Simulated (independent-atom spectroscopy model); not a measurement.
## Ba₂YbCu₄O₈: electron backscattering and penetration

Material: Ba₂YbCu₄O₈, density 6.672 g/cm³ (from a DFT-relaxed cell). Monte Carlo simulation with 6000 electron tracks, free-atom Dirac elastic cross sections and the Joy-Luo stopping power; no straggling, secondaries or channelling.

Beam tilt 0° from the normal.

```tsv
beam (keV)	backscatter coefficient	mean exit energy / beam energy	depth holding 99 % of tracks (nm)	median deposition depth (nm)	radius holding 90 % of exits (nm)
10	0.34	0.71	460	140	250
25	0.35	0.71	2000	610	1100
30	0.35	0.72	2700	830	1500
```

Run: 2.2 s of CPU time on 1 thread of Intel(R) Xeon(R) Processor @ 2.60GHz (shared host), peak memory 0.87 GiB.
